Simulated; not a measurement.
BP (NiAs type, space group No. 194), the unnamed program at the PBEsol level (PAW), all energies at zero smearing, with the estimated change up to a 700 eV cutoff added, with one set of potentials and settings (totals compare only within such a set). Cell of 4 atoms (2 B, 2 P): -1782.723 eV.

```tsv
element	reference phase	E (eV/atom)
B	R-3m, 12 atoms in the cell	-152.6704
P	Cmce, 4 atoms in the cell	-740.0363
```

Formation energy per atom, worked out: (-1782.723 − 2×(-152.6704) − 2×(-740.0363))/4 = 0.673 eV/atom (65 kJ per mol of atoms), at 0 K, without zero-point energy or fitted corrections.

Space group P6_3/mmc (NiAs type). A made-up cell: these elements were put on the sites of a structure type; neither database checked (COD, Materials Project) lists it. It is not the phase usual at ambient conditions (space group No. 216). The PBEsol relaxation kept the symmetry of its start. At this level the phase is dynamically unstable (imaginary phonons). The references are the lowest solids computed at this level, not always the standard phases.

Potentials: the earlier of the program's two PAW sets. The files were generated under PBE; for other functionals the program regenerates the frozen cores, and for LDA and PBEsol the local potential too.
